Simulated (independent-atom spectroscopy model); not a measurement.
k-ratios are calculated against notional pure-element standards by Monte Carlo with 8000 tracks; absorption is included, secondary fluorescence is not, and H to Be give no line.

Problem. At 15 keV and take-off angle 40° a compound of density 7.6 g/cm³ gives the k-ratios Pb Mα 0.838, S Kα 0.155. It holds only these elements. What is its simplest formula?

Solution. The composition follows by iterating the matrix correction: PbS, with mass fractions Pb 86.6 %, S 13.4 %. The matrix corrections, mass fraction over k-ratio, are Pb 1.03, S 0.86; the escaping fractions of the generated X-rays are Pb 0.80, S 0.80.

Run: 0.59 s of CPU time on 1 thread of Intel(R) Xeon(R) Processor @ 2.60GHz (shared host), peak memory 0.87 GiB. The time includes the standards where they had not yet been cached.
